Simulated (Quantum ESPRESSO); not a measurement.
Cs2NaLuCl6, space group Fm-3m (No. 225):

```xyz
10
Lattice="0.0000 5.4094 5.4094 5.4094 0.0000 5.4094 5.4094 5.4094 0.0000" Properties=species:S:1:pos:R:3 pbc="T T T"
Cs     8.1141     8.1141     8.1141
Cs     2.7047     2.7047     2.7047
Na     5.4094     5.4094     5.4094
Lu     0.0000     0.0000     0.0000
Cl     2.5901     5.4094     5.4094
Cl     8.2287     5.4094     5.4094
Cl     5.4094     2.5901     5.4094
Cl     5.4094     8.2287     5.4094
Cl     5.4094     5.4094     2.5901
Cl     5.4094     5.4094     8.2287
```
The geometry is a computed Materials Project entry, not a measured one. It is Cs2NaLuCl6 in Fm-3m; whether this form has been observed was not checked. Stability against distortions was not tested. Forces on the atoms reach 0.23 eV/Å at this level. The run has no spin polarisation.

```tsv
site	Wyckoff letter	site symmetry
Cs	c	-43m
Na	b	m-3m
Lu	a	m-3m
Cl	e	4mm
```

Cores are frozen. Against all-electron runs on small test molecules, this scheme's |Vzz| missed by −3 to −9 % on Cl.

Task: Where does symmetry force the field gradient to vanish or to be axial, and what does PBE PAW (JTH datasets; density from pw.x of a modified build of Quantum ESPRESSO, gradients reconstructed from it by a script) give?

Result: 
| site | by symmetry | Vzz (a.u.) | η_Q |
|---|---|---|---|
| Cs | vanishes (cubic site) | 0 | – |
| Na | vanishes (cubic site) | 0 | – |
| Lu | vanishes (cubic site) | 0 | – |
| Cl | axial, η = 0 (an axis of order 3 or more) | 0.513 | 0.00 |
